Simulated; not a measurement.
In3Ru:
```xyz
16
Lattice="7.0872 0.0000 0.0000 0.0000 7.0872 0.0000 0.0000 0.0000 7.3650" Properties=species:S:1:pos:R:3 pbc="T T T"
In     1.1053     1.1053     1.9374
In     5.9819     5.9819     5.4275
In     2.4383     4.6489     5.6199
In     4.6489     2.4383     1.7450
In     5.9819     5.9819     1.9374
In     1.1053     1.1053     5.4275
In     4.6489     2.4383     5.6199
In     2.4383     4.6489     1.7450
In     3.5436     0.0000     0.0000
In     3.5436     0.0000     3.6825
In     0.0000     3.5436     3.6825
In     0.0000     3.5436     0.0000
Ru     4.6420     4.6420     0.0000
Ru     2.4452     2.4452     0.0000
Ru     5.9888     1.0984     3.6825
Ru     1.0984     5.9888     3.6825
```

Relaxed with PBE. Special points in fractions of this cell's reciprocal vectors: Γ (0.000, 0.000, 0.000); X (0.000, 0.500, 0.000); M (0.500, 0.500, 0.000); Z (0.000, 0.000, 0.500); R (0.000, 0.500, 0.500); A (0.500, 0.500, 0.500).

Q: List the band energies nearest the valence-band maximum at these points for PBE (plane waves, PAW).

A: In eV from the valence-band maximum; about four levels below and three above (degenerate sets whole), none deeper than 8.9 eV; points with the same levels are listed once.

| k | below | above |
|---|---|---|
| Γ | -0.56 -0.50 -0.50 -0.50 | 0.51 0.54 0.55 0.55 |
| X | -0.62 -0.62 -0.52 -0.52 | 0.51 0.51 1.11 1.11 |
| M | -0.77 -0.77 -0.24 -0.24 | 0.37 0.37 1.54 1.54 |
| Z | -0.72 -0.72 -0.66 -0.66 | 0.32 0.32 1.29 1.29 |
| R | -0.83 -0.83 -0.29 -0.29 | 0.57 0.57 1.03 1.03 |
| A | -0.11 -0.11 -0.10 -0.10 | 0.69 0.69 1.37 1.37 |

Space group P4_2/mnm. The workflow started from a Materials Project entry (that database holds measured and hypothetical structures alike); the Crystallography Open Database copy checked does not list it. Its standing as an ambient phase is unchecked. The cell was relaxed with PBE under the symmetry of its start; whether a distortion lowers the energy is not shown. No spin polarisation was allowed. Scalar-relativistic: spin–orbit coupling is off unless named, which matters more the heavier the elements.

Potentials: the earlier of the program's two PAW sets.
